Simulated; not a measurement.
The relaxed structure here is a generated cell of BP: the first start was made by placing the elements on the sites of a structure type, and the end was not matched to a known phase here, so it may be hypothetical. Known forms of BP include space group No. 216.

The end point of a relaxation of BP. Method: r2SCAN (plane waves to 500 eV, PAW, scalar-relativistic).

```xyz
6
Lattice="4.4572 2.5734 1.0503 -4.4572 2.5734 1.0503 0.0000 -5.1467 1.0503" Properties=species:S:1:pos:R:3 pbc="T T T"
B     -2.7662    -1.5971     1.4622
B      2.7662    -1.5971     1.4622
B      0.0000     3.1941     1.4622
P      2.7809     1.6056     0.7573
P     -2.7809     1.6056     0.7573
P      0.0000    -3.2111     0.7573
```

Problem. Find the space group and the Wyckoff positions (tolerance 0.01 Å).

Solution. Space group R3m, hexagonal axes (No. 160); a = b = 8.9144 Å, c = 3.1510 Å, α = β = 90.00°, γ = 120.00°

```json
[
 {"atom": "B", "site": "9b", "symmetry": ".m", "x": "0.5402", "y": "0.0804", "z": "0.1307"},
 {"atom": "P", "site": "9b", "symmetry": ".m", "x": "0.4159", "y": "0.2080", "z": "0.2403"}
]
```

Problem. Give the shortest distances between elements (the closest pairs, up to four, under 3.6 Å).

Solution. B–P 1.88 Å; B–B 2.98 Å; P–P 2.99 Å.

The volume per atom is 12.05 Å³, the band gap is zero (metallic) and the density of states at the Fermi level comes out as about 0.028 states/eV/atom (0.05 eV Fermi–Dirac broadening, 11×11×11 k-mesh).

No spin polarisation in the result.

The run could not lose the symmetry of its start: the end is stationary, and may be a saddle point rather than a minimum.
